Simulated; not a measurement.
### Question
Each is relaxed and computed with plane-wave PAW PBEsol. Which is the only one with a gap?
(A) KCd4P3, R-3m (Pearson symbol hR8)
(B) Sr3P4, Fdd2 (Sr on 16b, Sr on 8a, P on 16b, P on 16b)
(C) SmP, rock salt
(D) SrGeAu3, P4/nmm (Au on 4e, Au on 2c, Ge on 2c, Sr on 2a)

### Answer
B, Sr3P4, Fdd2 (Sr on 16b, Sr on 8a, P on 16b, P on 16b). Sr3P4: gap 0.80 eV (indirect); SrGeAu3: metal; KCd4P3: metal; SmP: metal. Caveat: open 4f shells can settle in a state that is not the lowest. Spin orders computed, not proven ground states: SmP, rock salt ferromagnetic. Standing as an ambient phase not checked: Sr3P4, Fdd2 (Sr on 16b, Sr on 8a, P on 16b, P on 16b); SrGeAu3, P4/nmm (Au on 4e, Au on 2c, Ge on 2c, Sr on 2a); KCd4P3, R-3m (Pearson symbol hR8); SmP, rock salt. All cells were relaxed under the symmetry of their starts (and spin orders); stability against distortions was not tested throughout. No Hubbard U is applied. Scalar-relativistic: spin–orbit coupling is off unless named, which matters more the heavier the elements.

Potentials: the later of the program's two PAW sets.
